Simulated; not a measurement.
Values for one crystal, relaxed and computed with r²SCAN in a plane-wave PAW code; other levels are named.

| Quantity | Value |
|---|---|
| Volume per atom | 18.01 Å³ |
| Electronic character | metallic (no gap) |
| Bulk modulus (Birch–Murnaghan fit) | 115 GPa |
| Density of states at the Fermi level | 0.44 states/eV per atom (mean over ±0.08 eV) |
| Pressure derivative B′ | 5.1 |
| Formation energy from the elements (no fitted shifts) | 0.12 eV/atom |
| Gap with spin–orbit coupling | none (metallic) |

Q: Which of these materials gives this?
A. LaHg, CsCl type
B. CoSn2, I4/mcm (Co on 4a, Sn on 8h)
C. EuSn3, Cu3Au type
D. TiCo, CsCl type

A: B, CoSn2, I4/mcm (Co on 4a, Sn on 8h)

The workflow started from a Materials Project entry (that database holds measured and hypothetical structures alike); the Crystallography Open Database files this formula in space group No. 140, but the cells were not matched. Whether it is the stable phase at ambient conditions was not checked. Symmetry was held in the r²SCAN relaxation; its stability against distortions is not shown here. The run is not spin-polarised. The references are the lowest solids computed at this level, not always the standard phases. Scalar-relativistic: spin–orbit coupling is off unless named, which matters more the heavier the elements.

Potentials: the later of the program's two PAW sets.
